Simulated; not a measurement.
Formation energies at 0 K from DFT-r²SCAN with PAW potentials, against the elements in the same set-up, with no fitted corrections:

| phase | ΔH_f (eV/atom) |
|---|---|
| GdAl3, P6_3/mmc (Gd on 2c, Al on 6h) | -0.457 |
| Gd3Al, Cu3Au type | -0.222 |
| GdAl2, cubic Laves (MgCu2 type) | -0.571 |

Problem. Is GdAl2, cubic Laves (MgCu2 type) stable against these phases and the elements?

Solution. The lowest competing mixture is 0.83 GdAl3 + 0.17 Gd3Al (fractions of atoms) at -0.418 eV/atom, so it lies 153 meV/atom below it and is stable within this set. The known compounds GdAl, Gd3Al2 and Gd2Al are not in this set; with them the margin could be much smaller, so it is no measure of the distance to the full hull.

The 4f shell is in the valence, and the state reached may lie above the lowest one. Spin orders computed, not proven ground states: GdAl2, cubic Laves (MgCu2 type) ferromagnetic; GdAl3, P6_3/mmc (Gd on 2c, Al on 6h) antiferromagnetic; Gd3Al, Cu3Au type ferromagnetic. Standing as an ambient phase not checked: GdAl2, cubic Laves (MgCu2 type); GdAl3, P6_3/mmc (Gd on 2c, Al on 6h); Gd3Al, Cu3Au type. All cells were relaxed under the symmetry of their starts (and spin orders); stability against distortions was not tested throughout. Cells of antiferromagnets are given as chemical subcells. No Hubbard U is applied. Scalar-relativistic: spin–orbit coupling is off unless named, which matters more the heavier the elements.

Potentials: the later of the program's two PAW sets.

Formation energies count from the lowest solids of the elements computed at the same level, not from gases.
